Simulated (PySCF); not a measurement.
Data sheet of C2H2Cl2 (SMILES Cl/C=C/Cl)

**Molecular properties.** Dipole moment: 0.00 D (HF/def2-TZVPD, PySCF) [1]. Dipole moment: 0.00 D (PBE/def2-TZVPD, PySCF) [2]. Dipole moment: 0.00 D (r2SCAN/def2-TZVPD, PySCF) [2]. Highest occupied level: -9.95 eV (HF/def2-TZVPD, PySCF) [1]. Highest occupied level: -6.26 eV (PBE/def2-TZVPD, PySCF) [2]. Highest occupied level: -6.47 eV (r2SCAN/def2-TZVPD, PySCF) [2]. Mean static polarisability: 54.8 bohr³ (HF/def2-TZVPD, PySCF) [1]. Mean static polarisability: 58.8 bohr³ (PBE/def2-TZVPD, PySCF) [2]. Mean static polarisability: 57.3 bohr³ (r2SCAN/def2-TZVPD, PySCF) [2]. Orbital gap: 11.65 eV (HF/def2-TZVPD, PySCF) [1]. Orbital gap: 4.48 eV (PBE/def2-TZVPD, PySCF) [2]. Orbital gap: 4.88 eV (r2SCAN/def2-TZVPD, PySCF) [2].

[1] gas phase, geometry PBE-D3(BJ)/def2-SVP. [2] gas phase, geometry TPSSh-D3(BJ)/def2-SVP.

Each value carries the errors of the level beside it; levels differ from row to row.
